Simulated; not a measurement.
hypothetical Ag (diamond)

```xyz
2
Lattice="0.0000 3.1089 3.1089 3.1089 0.0000 3.1089 3.1089 3.1089 0.0000" Properties=species:S:1:pos:R:3 pbc="T T T"
Ag     4.6634     4.6634     4.6634
Ag     3.1089     3.1089     3.1089
```

This relaxed cell (volume V₀) is scaled evenly in all directions, its shape held. Symmetry pins the atoms to their sites.

Method: PBE (plane waves to 420 eV, PAW, scalar-relativistic). k mesh 13×13×13 (Γ-centred), Fermi-Dirac smearing 0.05 eV. Energies are smeared free energies. Stress and pressure are positive under compression. Ag was placed on the diamond prototype; in this space group it isn't among the measured cells at hand, so it is a hypothetical phase, unless it forms under other conditions; the measured ambient cells at hand have space group No. 225. Ag was relaxed with its symmetry unable to fall. ΔE is measured from the relaxed starting cell. The last digit holds for this mesh only.

```json
[
 {"V (Å³/atom)": "28.246", "ΔE (meV/atom)": "withheld"},
 {"V (Å³/atom)": "28.697", "ΔE (meV/atom)": "6.4"},
 {"V (Å³/atom)": "29.147", "ΔE (meV/atom)": "2.7"},
 {"V (Å³/atom)": "29.598", "ΔE (meV/atom)": "0.7"},
 {"V (Å³/atom)": "30.049", "ΔE (meV/atom)": "0.0"},
 {"V (Å³/atom)": "30.499", "ΔE (meV/atom)": "0.6"},
 {"V (Å³/atom)": "30.950", "ΔE (meV/atom)": "2.4"},
 {"V (Å³/atom)": "31.401", "ΔE (meV/atom)": "5.2"},
 {"V (Å³/atom)": "31.852", "ΔE (meV/atom)": "8.9"}
]
```

### Question
Fit a third-order Birch-Murnaghan form (E₀, V₀, B₀, B₀′ free) to the given rows and predict ΔE at V = 28.246.

### Answer
Least squares on the 8 given rows: ΔE = E₀ + (9V₀B₀/16)·y²·[2 + (B₀′ − 4)y], y = (V₀/V)^(2/3) − 1, with V₀ = 30.046 Å³/atom, B₀ = 30.26 GPa (160.2 GPa = 1 eV/Å³; the term in eV is multiplied by 1000), B₀′ = 6.24, E₀ = 0.00 meV/atom; root-mean-square residual 0.02 meV/atom. At 28.246 the fit gives 11.8 meV/atom; the calculation gives 11.7 meV/atom, so the extrapolation is off by 0.1 (+0.9 %). For the pressure the fit gives 2.3 GPa against the computed 2.2 GPa.

(A scan under strain: stresses follow from slopes of the energy per volume, elastic moduli from its curvatures.)
